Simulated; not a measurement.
**Migration: Cu started in the widest void in diamond Si, 65 atoms, charge +1**

The calculation used DFT, PBEsol, PAW, plane waves.

Command:

```sh
dft run in.yaml --threads 4 --pin off --max-ram 61750MiB --runs-dir r --events-out ev --progress --plain --backend cuda --devices 0, --max-vram 37GiB
```

The input less its lattice and atoms:

```yaml
crystal:
  symmetry: { detect: false }
kpoints:
  mp_grid: { grid: [1, 1, 1], shift: [0.25, 0.25, 0.25] }
hamiltonian:
  xc: pbesol
total_charge: 1
scf:
  occupations: { method: fermi_dirac, width: 0.01 }
neb:
  images: 5
  f_tol: 0.06
  max_iterations: 90
  relax_end_points: true
```

First end, relaxed:

```
Si Cu
1.0
    10.86558    0.00000    0.00000
     0.00000   10.86558    0.00000
     0.00000    0.00000   10.86558
Si Cu
64 1
Direct
  0.99966 0.99921 0.99943
  0.99959 0.99918 0.49884
  0.99969 0.49863 0.99946
  0.00037 0.50021 0.50043
  0.49908 0.99918 0.99936
  0.50063 0.00000 0.50040
  0.50065 0.50021 0.00015
  0.50594 0.50564 0.50572
  0.12460 0.12413 0.12435
  0.12239 0.12176 0.62773
  0.12257 0.62721 0.12230
  0.12499 0.62517 0.62539
  0.62799 0.12177 0.12213
  0.62565 0.12453 0.62539
  0.62564 0.62516 0.12474
  0.63073 0.63009 0.63046
  0.24906 0.24862 0.99945
  0.24645 0.24608 0.50262
  0.25055 0.75002 0.99921
  0.24963 0.74944 0.50053
  0.75056 0.25005 0.99914
  0.74983 0.24923 0.50051
  0.75030 0.74985 0.99997
  0.75167 0.75122 0.49917
  0.37495 0.37432 0.12343
  0.37587 0.37544 0.62586
  0.37521 0.87445 0.12536
  0.37538 0.87489 0.62460
  0.87488 0.37474 0.12536
  0.87537 0.37486 0.62462
  0.87537 0.87471 0.12497
  0.87590 0.87542 0.62570
  0.24908 0.99927 0.24885
  0.25058 0.99881 0.75042
  0.24680 0.50212 0.24657
  0.24965 0.50030 0.74963
  0.75066 0.99880 0.25033
  0.75030 0.99974 0.75006
  0.74986 0.50030 0.24942
  0.75177 0.49889 0.75154
  0.37486 0.12332 0.37461
  0.37521 0.12517 0.87464
  0.37593 0.62574 0.37570
  0.37536 0.62439 0.87510
  0.87487 0.12517 0.37496
  0.87528 0.12472 0.87503
  0.87535 0.62439 0.37512
  0.87596 0.62547 0.87572
  0.99971 0.24861 0.24881
  0.99940 0.25003 0.75031
  0.99947 0.75000 0.25030
  0.00023 0.74984 0.75006
  0.50289 0.24607 0.24620
  0.50076 0.24922 0.74959
  0.50078 0.74943 0.24939
  0.49943 0.75120 0.75141
  0.12364 0.37434 0.37471
  0.12558 0.37474 0.87464
  0.12559 0.87446 0.37497
  0.12520 0.87473 0.87514
  0.62608 0.37546 0.37564
  0.62484 0.37486 0.87513
  0.62482 0.87490 0.37514
  0.62593 0.87542 0.87566
  0.37904 0.37773 0.37883
```

The last end differs by the jump below and was relaxed too.

Atom 65 (Cu) jumps. The converged band:

```
image  path length (Å)  energy (eV)  x of the mover (Å)  y (Å)  z (Å)
    0             0.00        0.000               4.118  4.104  4.116
    1             0.41        0.032               4.313  4.303  3.879
    2             0.82        0.080               4.535  4.527  3.637
    3             1.22        0.104               4.760  4.752  3.397
    4             1.63        0.080               4.984  4.977  3.157
    5             2.04        0.032               5.207  5.200  2.914
    6             2.45        0.000               5.405  5.399  2.680
```

Highest image (3):

```
Si Cu
1.0
    10.86558    0.00000    0.00000
     0.00000   10.86558    0.00000
     0.00000    0.00000   10.86558
Si Cu
64 1
Direct
  0.99894 0.99844 0.99945
  0.00109 0.00061 0.50012
  0.00041 0.49969 0.99964
  0.99943 0.49922 0.49994
  0.50018 0.99991 0.99964
  0.49972 0.99893 0.49993
  0.49989 0.49940 0.99874
  0.50412 0.50368 0.50866
  0.12256 0.12205 0.12700
  0.12703 0.12651 0.62329
  0.12449 0.62958 0.12022
  0.12303 0.62284 0.62770
  0.63012 0.12395 0.12022
  0.62334 0.12252 0.62770
  0.62353 0.62302 0.12703
  0.63113 0.63060 0.62711
  0.24452 0.24403 0.99805
  0.25212 0.25161 0.49814
  0.25230 0.75210 0.99747
  0.24552 0.75068 0.50496
  0.75261 0.25179 0.99747
  0.75117 0.24502 0.50496
  0.74861 0.74812 0.00188
  0.75309 0.75258 0.49816
  0.37149 0.37099 0.11653
  0.37574 0.37524 0.62643
  0.37592 0.87571 0.12522
  0.37546 0.87473 0.62552
  0.87622 0.37542 0.12522
  0.87524 0.37495 0.62552
  0.87455 0.87403 0.12505
  0.87669 0.87620 0.62571
  0.24978 0.99838 0.25047
  0.25003 0.00048 0.74856
  0.24270 0.50224 0.24646
  0.25011 0.49906 0.75115
  0.75091 0.00003 0.24950
  0.75018 0.99865 0.75129
  0.75167 0.49976 0.25058
  0.75124 0.50007 0.75027
  0.37537 0.12348 0.37458
  0.37506 0.12391 0.87490
  0.37284 0.63249 0.37870
  0.37607 0.62502 0.87402
  0.87510 0.12425 0.37567
  0.87648 0.12496 0.87388
  0.87676 0.62536 0.37469
  0.87464 0.62512 0.87661
  0.99890 0.24928 0.25046
  0.00100 0.24951 0.74855
  0.00056 0.75039 0.24949
  0.99916 0.74968 0.75128
  0.50275 0.24213 0.24641
  0.49957 0.24962 0.75114
  0.50026 0.75115 0.25058
  0.50059 0.75073 0.75026
  0.12399 0.37487 0.37459
  0.12439 0.37456 0.87490
  0.12473 0.87460 0.37567
  0.12545 0.87597 0.87389
  0.63301 0.37235 0.37871
  0.62552 0.37557 0.87403
  0.62585 0.87624 0.37470
  0.62560 0.87415 0.87661
  0.43804 0.43732 0.31264
```

Question: What are the barriers forward and back?

Answer: 0.104 eV forward and 0.104 eV back, at the single k point (¼, ¼, ¼) without its symmetry partners and without charge corrections. The one k point singles out an axis, so the ends can be distorted along it and jumps that symmetry makes equal can differ. The highest image climbed; that it is a first-order saddle isn't proved.

Time: 51 s of wall time on one NVIDIA H100 with 4 processor threads, on a host shared with other runs; peak host memory 2 GiB.
